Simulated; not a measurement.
Here is the system:

MnF$_{2}$:
```
MnF2
1.0
    4.91543     0.00000     0.00000
    0.00000     5.79906     0.00000
    0.00000     0.00000     5.31787
Mn F
4 8
Direct
  0.50000   0.16869   0.75000
  0.50000   0.83131   0.25000
  0.00000   0.33131   0.25000
  0.00000   0.66869   0.75000
  0.72778   0.11016   0.08106
  0.27222   0.88984   0.91894
  0.77222   0.38984   0.58106
  0.22778   0.61016   0.41894
  0.22778   0.38984   0.91894
  0.77222   0.61016   0.08106
  0.27222   0.11016   0.41894
  0.72778   0.88984   0.58106
```
The run is spin-polarised.

This is the PBEsol-relaxed structure. Tensor components refer to the Cartesian frame of this cell.

**Question.** All from the unnamed program at the PBEsol level (PAW), unless another level is named. Estimate the magnetic order.

**Answer.** antiferromagnetic.

**Question.** Predict the Born charges (a third of the trace).

**Answer.** Mn +2.45, F -1.23 e.

**Question.** Predict the electronic dielectric constant ε∞ (DFPT).

**Answer.** 3.14 (xx), 3.02 (yy), 3.07 (zz).

Space group Pbcn. The first step of the workflow began from a Materials Project structure, measured or hypothetical; the Crystallography Open Database copy checked does not list it. COD files the formula under space group No. 136, so this cell is another polymorph or a model. Its standing as an ambient phase is unchecked. The cell was relaxed with PBEsol under the symmetry of its start, as lowered by the spin order; whether a distortion lowers the energy is not shown. Magnetic state: antiferromagnetic, chosen from 4 collinear starts compared on coarse meshes (ties went to the first, and starts can fall back to one state), not a proven ground state. No Hubbard U is applied.

Potentials: the later of the program's two PAW sets.
